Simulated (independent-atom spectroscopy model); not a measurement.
# X-ray reflectivity of InSb / Si

Simulated: specular X-ray reflectivity by Parratt recursion with Névot-Croce roughness and Henke factors; no beam divergence or background; θ is the grazing angle of incidence, not 2θ. Photon energy 10000 eV; layers from the top.

```
layer  density (g/cm³)  thickness (nm)  roughness of its top (nm)
 InSb             5.29            17.7                       0.71
   Si             2.33       substrate                       0.11
```

(θ (°), log₁₀ R): (0.090, -0.03), (0.130, -0.04), (0.170, -0.06), (0.210, -0.13), (0.250, -0.31), (0.290, -0.98), (0.330, -1.80), (0.370, -1.48), (0.410, -1.71), (0.450, -2.44), (0.490, -2.78), (0.530, -2.35), (0.570, -2.40), (0.610, -2.85), (0.650, -3.86), (0.690, -3.23), (0.730, -2.97), (0.770, -3.13), (0.810, -3.75), (0.850, -4.74), (0.890, -3.69), (0.930, -3.51), (0.970, -3.73), (1.010, -4.51), (1.050, -5.07), (1.090, -4.13), (1.130, -4.00), (1.170, -4.25), (1.210, -5.05), (1.250, -5.17), (1.290, -4.52), (1.330, -4.43), (1.370, -4.68), (1.410, -5.29), (1.450, -5.27), (1.490, -4.86), (1.530, -4.80), (1.570, -5.02), (1.610, -5.41), (1.650, -5.38), (1.690, -5.15), (1.730, -5.12), (1.770, -5.29), (1.810, -5.52), (1.850, -5.51), (1.890, -5.40), (1.930, -5.39), (1.970, -5.52), (2.010, -5.65), (2.050, -5.66), (2.090, -5.61), (2.130, -5.62), (2.170, -5.71), (2.210, -5.79), (2.250, -5.81), (2.290, -5.80), (2.330, -5.82), (2.370, -5.88), (2.410, -5.93), (2.450, -5.96)

The reflectivity stays below one half from 0.25° on. Away from its ends the grid shows 10 minima deeper than 0.02 in log₁₀ R, and log₁₀ R is -6.0 at 2.45°.
